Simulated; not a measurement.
BeS:
```
CELL_PARAMETERS angstrom
      0.00000     2.43426     2.43426
      2.43426     0.00000     2.43426
      2.43426     2.43426     0.00000
ATOMIC_POSITIONS crystal
  S  0.75000 0.75000 0.75000
  Be 0.00000 0.00000 0.00000
```

Relaxed with r²SCAN.

Problem. Give charges and volumes of the independent atoms from Bader basins, r²SCAN (plane waves, PAW).

Solution. 

```csv
atom,Bader charge (e),Bader volume (Å³)
S1,-1.67,26.9
Be2,+1.67,2.0
```

Space group F-43m (zinc blende). The r²SCAN relaxation kept the symmetry of its start.

Potentials: the later of the program's two PAW sets.
